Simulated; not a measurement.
Values for one crystal, relaxed and computed with DFT-PBE with PAW potentials; other levels are named.

```yaml
volume_per_atom: 36.49 Å³
band_gap: 0.50 eV (direct)
conduction_band_minimum: at Γ
valence_band_maximum: at Γ
Formation energy from the elements (no fitted shifts): -239 meV/atom
```

Problem. Which compound is it?
(A) SnTe, rock salt
(B) Bi2Te3, R-3m (Bi on 6c, Te on 6c, Te on 3a)
(C) GaN, rock salt
(D) AlN, rock salt

Solution. B, Bi2Te3, R-3m (Bi on 6c, Te on 6c, Te on 3a)

Symmetry was held in the PBE relaxation. A crystal of weakly bound layers computed without a dispersion correction: the cell and the soft elastic constants depend strongly on that. The references are the lowest solids computed at this level, not always the standard phases. Spin–orbit coupling is left out wherever it is not named.

Potentials: the later of the program's two PAW sets.
